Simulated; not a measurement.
# YbSi₃ in the AuCu3-type structure

The computed numbers are results of PBE, scalar-relativistic (no spin polarisation) in a plane-wave PAW code at 420 eV, Γ-centred 8×8×8 mesh, 0.05 eV Gaussian smearing; PAW files: the program's generated set soft_2.

```
Yb Si
1.0
     4.06726    0.00000    0.00000
     0.00000    4.06726    0.00000
     0.00000    0.00000    4.06726
Yb Si
1 3
Cartesian
  0.0000 0.0000 0.0000
  0.0000 2.0336 2.0336
  2.0336 2.0336 0.0000
  2.0336 0.0000 2.0336
```

The start was a prototype's sites filled with these elements. The Crystallography Open Database lists the compound in space group I4/mmm, so this is a trial structure.

The cell has space group Pm-3m (read at 0.01 Å). In it the stress is 0.00, 0.00, 0.00, 0.00, 0.00, 0.00 GPa and the largest force component 0.000 eV/Å. Each change below starts from this cell, without further relaxation. Stress is in GPa, positive in compression, in the order xx, yy, zz, yz, xz, xy; energies are counted from the cell above and are free energies with the smearing's entropy, which match forces and stress in a metal.

Question: What happens when atom 2 (Si) is moved by 0.20 Å along z?

Answer: The energy changes by 112.9 meV per cell, and the force on it along the shift is -1.128 eV/Å (−F/u = 5.64 eV/Å²). Stress: 0.32, 1.64, 0.52, 0.00, 0.00, 0.00.
| atom | Fx (eV/Å) | Fy | Fz |
| --- | --- | --- | --- |
| Yb1 | 0.000 | 0.000 | 1.043 |
| Si2 | 0.000 | 0.000 | -1.128 |
| Si3 | 0.000 | 0.000 | -0.018 |
| Si4 | 0.000 | 0.000 | 0.103 |
In a harmonic crystal the energy would rise by −½F·u = ½ × 5.64 × 0.20² eV = 112.8 meV, which matches.

Question: What happens when atom 4 (Si) is moved by 0.08 Å along y?

Answer: The energy changes by -4.5 meV per cell, and the force on it along the shift is 0.106 eV/Å (−F/u = -1.32 eV/Å²). Stress: 0.04, 0.14, 0.04, 0.00, 0.00, 0.00.
```tsv
atom	Fx (eV/Å)	Fy	Fz
Yb1	0.000	-0.080	0.000
Si2	0.000	-0.013	0.000
Si3	0.000	-0.013	0.000
Si4	0.000	0.106	0.000
```

Question: What stress follows from an engineering strain of -2 % in yz, atoms carried along?

Answer: 0.02, 0.04, 0.04, 1.25, 0.00, 0.00 GPa; the energy changes by 5.4 meV per cell.
The change of the stress over the strain gives a clamped-atom stiffness of about 63 GPa for this component.
In a harmonic crystal the energy would rise by V(½Cε² − σ₀ε), with σ₀ the stress of the unstrained cell, = 5.3 meV, close to the run's value; the rest is anharmonic or numerical.

Question: What stress follows from an engineering strain of 1 % in xy, atoms carried along?

Answer: 0.01, 0.01, 0.01, 0.00, 0.00, -0.66 GPa; the energy changes by 1.4 meV per cell.
The change of the stress over the strain gives a clamped-atom stiffness of about 66 GPa for this component.
In a harmonic crystal the energy would rise by V(½Cε² − σ₀ε), with σ₀ the stress of the unstrained cell, = 1.4 meV, which matches.

Question: All atoms and the cell are disturbed at random:
```
CELL_PARAMETERS angstrom
4.13657 -0.00113 -0.05067
-0.00113 4.10709 0.01276
-0.05067 0.01276 4.09108
ATOMIC_POSITIONS crystal
Yb 0.01002 0.06064 0.05091
Si 0.98535 0.47177 0.49370
Si 0.49524 0.48390 0.98145
Si 0.50939 0.98368 0.47394
```
Give the energy change, the stress and the forces.

Answer: 917.9 meV per cell; stress 1.35, 2.07, 3.56, 3.06, 0.92, 0.55 GPa.
| atom | Fx (eV/Å) | Fy | Fz |
| --- | --- | --- | --- |
| Yb1 | -0.372 | -3.230 | -2.760 |
| Si2 | -0.240 | 2.077 | 1.607 |
| Si3 | 0.382 | 1.422 | -0.242 |
| Si4 | 0.230 | -0.269 | 1.395 |

Question: All atoms and the cell are disturbed at random:
```xyz
4
Lattice="3.9798 0.0248 0.0081 0.0248 4.1485 0.0054 0.0081 0.0054 3.9921" Properties=species:S:1:pos:R:3 pbc="T T T"
Yb   -0.0482    0.0214   -0.0428
Si    0.0011    2.0705    1.9782
Si    2.0283    2.0852    0.0469
Si    2.0315    0.0016    2.0234
```
Give the energy change, the stress and the forces.

Answer: 86.6 meV per cell; stress 3.38, -0.80, 3.66, -0.16, 0.11, -0.57 GPa.
```
atom  Fx (eV/Å)      Fy      Fz
 Yb1      0.895  -0.242   0.458
 Si2      0.027   0.146  -0.093
 Si3     -0.385   0.151   0.069
 Si4     -0.537  -0.056  -0.434
```

Without a U the 4f levels of Yb lie too near the Fermi level, so their share of the states there, and what hangs on it, is overstated. For elements this heavy, spin–orbit coupling would shift levels and gaps; it isn't included here. Spin polarisation wasn't allowed in this run, so with an open shell this may not be the ground state. A displaced or strained copy of the relaxed cell lay 1.1 meV/atom lower, so the structure isn't a true minimum at this level, unless the mesh, which matters in a metal, makes it so.

Cost: 7 timed runs behind this (PBE single point; inputs of 4 atoms) took 5.1 to 29 s of wall time each (median 14 s), on 2 threads of Arm Neoverse V1. Launch command: `dft run input.yaml --threads 2 --pin off --max-ram 2662MiB --backend cpu --events-out ev --progress --plain --runs-dir out`. The hosts were shared with other jobs. The program was a development build.
